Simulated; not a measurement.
Here is the system:

FeBiO₃:
```
CELL_PARAMETERS angstrom
      2.77195     1.60038     4.54965
     -2.77195     1.60038     4.54965
      0.00000    -3.20077     4.54965
ATOMIC_POSITIONS crystal
  Fe 0.77725 0.77725 0.77725
  Fe 0.27725 0.27725 0.27725
  Bi 0.50394 0.50394 0.50394
  Bi 0.00395 0.00395 0.00395
  O  0.56450 0.11104 0.96633
  O  0.11104 0.96633 0.56450
  O  0.96633 0.56450 0.11104
  O  0.46633 0.61104 0.06449
  O  0.06449 0.46633 0.61104
  O  0.61104 0.06449 0.46633
```
The run is spin-polarised.

This is the PBEsol-relaxed structure.

All from DFT-PBEsol with PAW potentials, unless another level is named. Predict the magnetic order.

antiferromagnetic.

And the electronic dielectric constant ε∞ (DFPT)?

14.4 (xx = yy), 11.9 (zz).

Give the Born charges (a third of the trace).

Fe +4.17, Bi +4.83, O -3.00 e.

Space group R3c. Symmetry was held in the PBEsol relaxation, as lowered by the spin order. Spin order of the final state: antiferromagnetic, chosen from 4 collinear starts compared on coarse meshes (ties went to the first, and starts can fall back to one state), not a proven ground state. Textbook magnetic order: antiferromagnetic. No Hubbard U is applied. Spin–orbit coupling is left out wherever it is not named.

Potentials: the earlier of the program's two PAW sets. The files were generated under PBE; for other functionals the program regenerates the frozen cores, and for LDA and PBEsol the local potential too.
